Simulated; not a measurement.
One crystal and one scan (frozen-phonon scan) at two levels, PBE (plane waves to 420 eV, PAW, scalar-relativistic) and PBEsol (plane waves to 420 eV, PAW, scalar-relativistic), each from its own relaxed cell and on its own mesh. The cell shown is that of PBE.

hypothetical Ag (diamond)

```yaml
crystal:
  lattice:
    - [0.00000, 3.10891, 3.10891]
    - [3.10891, 0.00000, 3.10891]
    - [3.10891, 3.10891, 0.00000]
  atoms:
    - { symbol: Ag, position: [0.75000, 0.75000, 0.75000] }
    - { symbol: Ag, position: [0.50000, 0.50000, 0.50000] }
```

The atoms are displaced by Q × the pattern below (from a DFPT mode at Γ, largest move 1; Q in Å), at fixed cell. It is one choice among 3 degenerate patterns.

| atom | x | y | z |
|---|---|---|---|
| Ag1 | 0.000 | 0.000 | -1.000 |
| Ag2 | 0.000 | 0.000 | 1.000 |

Ag was placed on the diamond prototype; in this space group it isn't among the measured cells at hand, so it is a hypothetical phase, unless it forms under other conditions; the measured ambient cells at hand have space group No. 225. Ag was relaxed with its symmetry unable to fall. With partly filled bands, energies and forces of such displacements shift with the k mesh and the smearing. Percentages come from the unrounded values. Both scans cover Q from -0.100 to 0.100 Å.

Results of PBE:

- Lattice constant a (Å) = 6.218
- Energy at Q = 0.100 Å (meV/cell) = 82
- Harmonic wavenumber from the curvature (finite differences) (cm⁻¹ (negative: imaginary)) = 144
- Space group of the distorted cell = Imma (No. 74), lowered from Fd-3m
- Symmetry of the curve = even: the same for both signs
- Shape of the curve = a single well with its minimum at or next to zero displacement

Question: Estimate the PBEsol values.

Answer: 
```
quantity                                                                                  PBEsol     PBE − PBEsol
----------------------------------------------------------------------------------------  ------  ---------------
Lattice constant a (Å)                                                                     6.038  +0.180 (+3.0 %)
Energy at Q = 0.100 Å (meV/cell)                                                             110      -28 (-26 %)
Harmonic wavenumber from the curvature (finite differences) (cm⁻¹ (negative: imaginary))     167      -23 (-14 %)
```

PBE gives the higher value for: lattice constant a. PBE gives the lower value for: energy at Q = 0.100 Å; harmonic wavenumber from the curvature. Both give the same space group of the distorted cell: Imma (No. 74), lowered from Fd-3m. Neither level is exact: the differences show how much the result hangs on the functional.

(For displaced atoms, the force is minus the slope of the energy, and its curvature is a force constant, which sets phonon frequencies.)
